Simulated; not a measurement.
The calculation used an electronic-structure code, DFT PBE, scalar-relativistic, plane waves, PAW, and for the lanthanide a 4f-in-core norm-conserving potential. All cells share a 770 eV cutoff and Γ-centred k meshes spaced about 0.3 Å⁻¹ or finer (0.25 for metals, 2π included). No spin polarisation in the final relaxations.

Temperature and zero-point effects are left out. All come from trial cells, and lower structures may exist.

Question: Which of these relaxed structures of ErAg is the lowest in energy?
A.

```cif
data_structure
_symmetry_space_group_name_H-M 'Pm-3m'
_symmetry_Int_Tables_number 221
_cell_length_a 3.5929
_cell_length_b 3.5929
_cell_length_c 3.5929
_cell_angle_alpha 90.000
_cell_angle_beta 90.000
_cell_angle_gamma 90.000
_cell_volume 46.38
loop_
_atom_site_label
_atom_site_type_symbol
_atom_site_symmetry_multiplicity
_atom_site_Wyckoff_symbol
_atom_site_fract_x
_atom_site_fract_y
_atom_site_fract_z
_atom_site_occupancy
Er1 Er 1 b 0.50000 0.50000 0.50000 1
Ag1 Ag 1 a 0.00000 0.00000 0.00000 1
```

B.

```cif
data_structure
_symmetry_space_group_name_H-M 'P6_3/mmc'
_symmetry_Int_Tables_number 194
_cell_length_a 3.7921
_cell_length_b 3.7921
_cell_length_c 16.4976
_cell_angle_alpha 90.000
_cell_angle_beta 90.000
_cell_angle_gamma 120.000
_cell_volume 205.45
loop_
_atom_site_label
_atom_site_type_symbol
_atom_site_symmetry_multiplicity
_atom_site_Wyckoff_symbol
_atom_site_fract_x
_atom_site_fract_y
_atom_site_fract_z
_atom_site_occupancy
Er1 Er 4 f 0.33333 0.66667 0.87451 1
Ag1 Ag 2 c 0.33333 0.66667 0.25000 1
Ag2 Ag 2 a 0.00000 0.00000 0.50000 1
```

C.

```cif
data_structure
_symmetry_space_group_name_H-M 'P-6m2'
_symmetry_Int_Tables_number 187
_cell_length_a 3.8400
_cell_length_b 3.8400
_cell_length_c 4.0235
_cell_angle_alpha 90.000
_cell_angle_beta 90.000
_cell_angle_gamma 120.000
_cell_volume 51.38
loop_
_atom_site_label
_atom_site_type_symbol
_atom_site_symmetry_multiplicity
_atom_site_Wyckoff_symbol
_atom_site_fract_x
_atom_site_fract_y
_atom_site_fract_z
_atom_site_occupancy
Er1 Er 1 e 0.66667 0.33333 0.00000 1
Ag1 Ag 1 b 0.00000 0.00000 0.50000 1
```

Answer: A. It has the caesium chloride type, space group Pm-3m (No. 221); the next, C, with the tungsten carbide type, space group P-6m2 (No. 187), lies 226 meV/atom higher. Counting all near atoms (those within 1.25 times the shortest distance at each site; a plus sign parts nearer from farther groups), the lowest has Er 8+6, Ag 8+6 and the next has Er 6, Ag 6.

Cells relaxed within their symmetry can be saddle points. The Pm-3m cell has the structure into which a cell as deposited in COD relaxes. Some structure types and database cells were kept out of the candidates from the start, so a known form may be missing.

The lanthanide is trivalent by construction, without f bands, f moments or other valences.

Timing: 8 of the runs behind this (PBE cell relaxation; inputs of 2 to 8 atoms) took 5.9 s to 4.9 min of wall time each (median 44 s), on one thread of Arm Neoverse V2. Launch command: `dft run input.yaml --threads 1 --pin off --max-ram 2816MiB --backend cpu --events-out ev --progress --plain --runs-dir out`. The hosts were shared with other jobs. The program was a development build.
